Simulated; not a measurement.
SiC:
```yaml
crystal:
  lattice:
    - [0.00000, 2.02771, 2.02771]
    - [2.02771, 0.00000, 2.02771]
    - [2.02771, 2.02771, 0.00000]
  atoms:
    - { symbol: Si, position: [0.00000, 0.00000, 0.00000] }
    - { symbol: C, position: [0.50000, 0.50000, 0.50000] }
```

Relaxed with PBE. Special points in fractions of this cell's reciprocal vectors: Γ (0.000, 0.000, 0.000); X (0.500, 0.000, 0.500); U (0.625, 0.250, 0.625); K (0.375, 0.375, 0.750); L (0.500, 0.500, 0.500); W (0.500, 0.250, 0.750).

**Question.** List the band energies nearest the Fermi level at these points for DFT-PBE with PAW potentials.

**Answer.** In eV from the Fermi level; about four levels below and three above (degenerate sets whole), none deeper than 8.9 eV; … stands for higher levels left out; points with the same levels are listed once.

| k | below | above |
|---|---|---|
| Γ | – | 0.04 0.04 0.04 |
| X | -4.24 -4.24 -0.92 | 2.60 … |
| U | -8.76 -8.33 -3.41 | 1.22 7.56 … |
| L | -0.99 -0.99 | 5.29 5.29 … |
| W | -7.83 -7.83 -7.06 | 4.65 7.93 … |

Space group Fm-3m (rock salt). This is a known high-pressure phase of the composition, computed here at zero pressure and temperature. The PBE relaxation kept the symmetry of its start; its stability against distortions is not shown here. Its formation energy is positive at this level, so the cell may be metastable or incomplete.

Potentials: the earlier of the program's two PAW sets.
